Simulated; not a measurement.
An input:

Input:
```yaml
crystal:
  lattice:
    - [8.2952711784, 0.0, 0.0]
    - [0.0, 13.1801421196, 0.0]
    - [-5.1208175065, 0.0, 8.054016724]
  atoms:
    - { symbol: S, position: [0.6470085966, 0.6540626279, 0.3227650637] }
    - { symbol: S, position: [0.3529914034, 0.3459373721, 0.6772349363] }
    - { symbol: S, position: [0.3529914034, 0.6540626279, 0.1772349363] }
    - { symbol: S, position: [0.6470085966, 0.3459373721, 0.8227650637] }
    - { symbol: S, position: [0.8117142422, 0.4199773793, 0.3453076838] }
    - { symbol: S, position: [0.1882857578, 0.5800226207, 0.6546923162] }
    - { symbol: S, position: [0.1882857578, 0.4199773793, 0.1546923162] }
    - { symbol: S, position: [0.8117142422, 0.5800226207, 0.8453076838] }
    - { symbol: S, position: [0.7502102572, 0.5559971946, 0.2211291916] }
    - { symbol: S, position: [0.2497897428, 0.4440028054, 0.7788708084] }
    - { symbol: S, position: [0.2497897428, 0.5559971946, 0.2788708084] }
    - { symbol: S, position: [0.7502102572, 0.4440028054, 0.7211291916] }
    - { symbol: S, position: [0.5899011029, 0.3203159094, 0.2066784906] }
    - { symbol: S, position: [0.4100988971, 0.6796840906, 0.7933215094] }
    - { symbol: S, position: [0.4100988971, 0.3203159094, 0.2933215094] }
    - { symbol: S, position: [0.5899011029, 0.6796840906, 0.7066784906] }
    - { symbol: S, position: [0.0939193831, 0.2195250737, 0.876868625] }
    - { symbol: S, position: [0.9060806169, 0.7804749263, 0.123131375] }
    - { symbol: S, position: [0.9060806169, 0.2195250737, 0.623131375] }
    - { symbol: S, position: [0.0939193831, 0.7804749263, 0.376868625] }
    - { symbol: S, position: [0.265292922, 0.9852175888, 0.0043012699] }
    - { symbol: S, position: [0.734707078, 0.0147824112, 0.9956987301] }
    - { symbol: S, position: [0.734707078, 0.9852175888, 0.4956987301] }
    - { symbol: S, position: [0.265292922, 0.0147824112, 0.5043012699] }
    - { symbol: S, position: [0.3149724035, 0.1225811733, 0.9312759436] }
    - { symbol: S, position: [0.6850275965, 0.8774188267, 0.0687240564] }
    - { symbol: S, position: [0.6850275965, 0.1225811733, 0.5687240564] }
    - { symbol: S, position: [0.3149724035, 0.8774188267, 0.4312759436] }
    - { symbol: S, position: [0.1460463152, 0.8871271667, 0.8055313618] }
    - { symbol: S, position: [0.8539536848, 0.1128728333, 0.1944686382] }
    - { symbol: S, position: [0.8539536848, 0.8871271667, 0.6944686382] }
    - { symbol: S, position: [0.1460463152, 0.1128728333, 0.3055313618] }
kpoints:
  mp_grid: { grid: [4, 2, 4] }
basis: { xc_grid: 2 }
hamiltonian:
  xc: pbesol
  pseudopotentials: { kind: paw }
scf:
  occupations: { method: gaussian, width: 0.01 }
relax:
  f_tol: 0.01
  max_steps: 60
  cell: { stress_tol: 0.008 }
output: { eigenvalues: true }
```

Problem. How many symmetry operations and irreducible k-points will the run report?

Solution. 4 operations, 20 of 32 k-points.

Problem. With a cutoff of 420 eV, how many plane waves at Γ?

Solution. 17187.

It took around 24 core-minutes (rough) on shared server cores.

Space group P2/c. The first step of the workflow began from a Materials Project structure, measured or hypothetical; the Crystallography Open Database files this formula in space group No. 13, but the cells were not matched. It is not the phase usual at ambient conditions (space group No. 70). The PBEsol relaxation kept the symmetry of its start; its stability against distortions is not shown here. A crystal of weakly bound molecules computed without a dispersion correction: the cell and the soft elastic constants depend strongly on that.

Potentials: the later of the program's two PAW sets.

The program is a plane-wave DFT code.
